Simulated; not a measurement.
LaCuSeO:
```
LaCuSeO
1.0
    4.01623     0.00000     0.00000
    0.00000     4.01623     0.00000
    0.00000     0.00000     8.63753
La Cu Se O
2 2 2 2
Cartesian
  0.00000   2.00812   7.40470
  2.00812   0.00000   1.23282
  2.00812   2.00812   4.31876
  0.00000   0.00000   4.31876
  0.00000   2.00812   2.86265
  2.00812   0.00000   5.77488
  2.00812   2.00812   0.00000
  0.00000   0.00000   0.00000
```

Relaxed with PBEsol. Special points in fractions of this cell's reciprocal vectors: Γ (0.000, 0.000, 0.000); X (0.000, 0.500, 0.000); M (0.500, 0.500, 0.000); Z (0.000, 0.000, 0.500); R (0.000, 0.500, 0.500); A (0.500, 0.500, 0.500).

List the band energies nearest the valence-band maximum at these points for DFT-PBEsol with PAW potentials.

In eV from the valence-band maximum; about four levels below and three above (degenerate sets whole), none deeper than 8.9 eV; points with the same levels are listed once.

```json
[
 {"k": "Γ", "below": "-1.51 -0.56 0.00 0.00", "above": "1.42 1.66 2.06"},
 {"k": "X", "below": "-0.96 -0.96 -0.80 -0.80", "above": "2.06 2.06 2.39 2.39"},
 {"k": "M", "below": "-2.09 -2.09 -1.36 -1.36", "above": "2.41 2.41 2.75 2.75"},
 {"k": "Z", "below": "-1.51 -1.10 -0.13 -0.13", "above": "1.47 1.91 2.13"},
 {"k": "R", "below": "-0.87 -0.87 -0.75 -0.75", "above": "2.09 2.09 2.44 2.44"},
 {"k": "A", "below": "-2.10 -2.10 -2.10 -2.10 -1.36 -1.36", "above": "2.57 2.57 2.91 2.91"}
]
```

Space group P4/nmm. The first step of the workflow began from a Materials Project structure, measured or hypothetical; the Crystallography Open Database files this formula in space group No. 129, but the cells were not matched. Whether it is the stable phase at ambient conditions was not checked. Symmetry was held in the PBEsol relaxation; whether a distortion lowers the energy is not shown. The run is not spin-polarised. No Hubbard U is applied. Spin–orbit coupling is left out wherever it is not named.

Potentials: the later of the program's two PAW sets.
